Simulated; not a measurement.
An input:

Input:
```yaml
crystal:
  lattice:
    - [3.7419458651, 0.0, 0.0]
    - [-1.8709729325, 3.2406201787, 0.0]
    - [0.0, 0.0, 24.5157129674]
  atoms:
    - { symbol: Zn, position: [0.3333333333, 0.6666666667, 0.1250847801] }
    - { symbol: Zn, position: [0.0, 0.0, 0.0003303919] }
    - { symbol: Zn, position: [0.6666666667, 0.3333333333, 0.6248593361] }
    - { symbol: Zn, position: [0.6666666667, 0.3333333333, 0.8753016347] }
    - { symbol: Zn, position: [0.0, 0.0, 0.7501017755] }
    - { symbol: Zn, position: [0.3333333333, 0.6666666667, 0.3751362821] }
    - { symbol: Zn, position: [0.0, 0.0, 0.4998855969] }
    - { symbol: Zn, position: [0.6666666667, 0.3333333333, 0.2500630757] }
    - { symbol: S, position: [0.6666666667, 0.3333333333, 0.343798704] }
    - { symbol: S, position: [0.6666666667, 0.3333333333, 0.9689927183] }
    - { symbol: S, position: [0.3333333333, 0.6666666667, 0.2186136715] }
    - { symbol: S, position: [0.0, 0.0, 0.5934150755] }
    - { symbol: S, position: [0.0, 0.0, 0.0938283329] }
    - { symbol: S, position: [0.0, 0.0, 0.8437764969] }
    - { symbol: S, position: [0.3333333333, 0.6666666667, 0.4686295046] }
    - { symbol: S, position: [0.6666666667, 0.3333333333, 0.7185826236] }
kpoints:
  mp_grid: { grid: [9, 9, 2] }
  band_path:
    path:
      - [[0.0, 0.0, 0.0], [0.5, 0.0, 0.0], [0.3333333333, 0.3333333333, 0.0], [0.0, 0.0, 0.0], [0.0, 0.0, 0.5], [0.5, 0.0, 0.5], [0.3333333333, 0.3333333333, 0.5], [0.0, 0.0, 0.5]]  # Γ-M-K-Γ-A-L-H-A
      - [[0.5, 0.0, 0.5], [0.5, 0.0, 0.0]]  # L-M
      - [[0.3333333333, 0.3333333333, 0.5], [0.3333333333, 0.3333333333, 0.0]]  # H-K
      - [VBM, CBM]
    npoints: 7
basis: { xc_grid: 2 }
hamiltonian:
  xc: lda
  pseudopotentials: { kind: paw }
scf:
  n_extra_bands: 32
  convergence: { dr2_threshold: 0.0000000001 }
  occupations: { method: fixed }
checkpoint: { write: static.run }
output:
  forces: true
  stress: true
  eigenvalues: true
  cutoff_correction: 700 eV
  dos:
    e_range: [-15.0, 12.0]
    de: 0.05
    nscf_kmesh: { grid: [13, 13, 2] }
    projected: { site_lists: { cell: [S, Zn] } }
```

Question: How many symmetry operations and irreducible k-points will the run report?

Answer: 6 operations, 24 of 162 k-points.

Question: With a cutoff of 420 eV, how many plane waves at Γ?

Answer: 5829.

It took roughly 8 core-minutes on shared server cores.

Space group P3m1. The first step of the workflow began from a Materials Project structure, measured or hypothetical; the Crystallography Open Database files this formula in space group No. 156, but the cells were not matched. It is not the phase usual at ambient conditions (space group No. 186, 216). Symmetry was held in the LDA relaxation; phonons on a q-mesh show no instability.

Potentials: the later of the program's two PAW sets.

The program is a plane-wave DFT code.
